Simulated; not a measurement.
## Property card for NdTlS2

NdTlS$_{2}$:
```
CELL_PARAMETERS angstrom
      2.07585     1.19849     7.41876
     -2.07585     1.19849     7.41876
      0.00000    -2.39698     7.41876
ATOMIC_POSITIONS crystal
  Nd 0.00000 0.00000 0.00000
  Tl 0.50000 0.50000 0.50000
  S  0.73427 0.73427 0.73427
  S  0.26573 0.26573 0.26573
```
The run started spin-polarised and ended ferromagnetic.

Space group R-3m (No. 166); conventional cell a = b = 4.152 Å, c = 22.256 Å, α = β = 90.00°, γ = 120.00°.

Method: r²SCAN+D4 (plane waves, PAW). Structure relaxed to zero pressure with the same functional. Other levels are named where they apply.

**Cell and energy**

* **Volume per atom**: 27.69 Å³
* **Density**: 6.19 g/cm³

**Electronic structure**

Band gap: 1.09 eV (indirect)
Valence-band maximum: at T
Conduction-band minimum: at F (3 equivalent valleys)
Smallest direct gap on the standard path: 1.48 eV
Weight of the conduction-edge state by species (Voronoi cells): Nd 96 %, S 3 %
Hole effective mass: 0.26, 0.69, 0.69 mₑ (principal values)
Weight of the valence-edge state by species (Voronoi cells): S 71 %, Tl 17 %, Nd 11 %

**Magnetism**

Magnetic order: ferromagnetic
Net moment: 0.75 μB per atom

**Charges**

- Bader charges = Nd +1.85, Tl +0.61, S -1.23 e

The workflow started from a Materials Project entry (that database holds measured and hypothetical structures alike); the Crystallography Open Database copy checked does not list it. Its standing as an ambient phase is unchecked. The cell was relaxed with r²SCAN+D4 under the symmetry of its start; whether a distortion lowers the energy is not shown. Magnetic state: ferromagnetic, the only order run, not a proven ground state. The cell computed holds one magnetic atom, so no antiferromagnetic order was within reach. The 4f shell is in the valence, and the state reached may lie above the lowest one. Other orbital occupations within this spin state were not tried. No Hubbard U is applied. Point labels and valley counts follow the cell and symmetry of the run, lower than the named group. Spin–orbit coupling is left out wherever it is not named.

Potentials: the later of the program's two PAW sets.
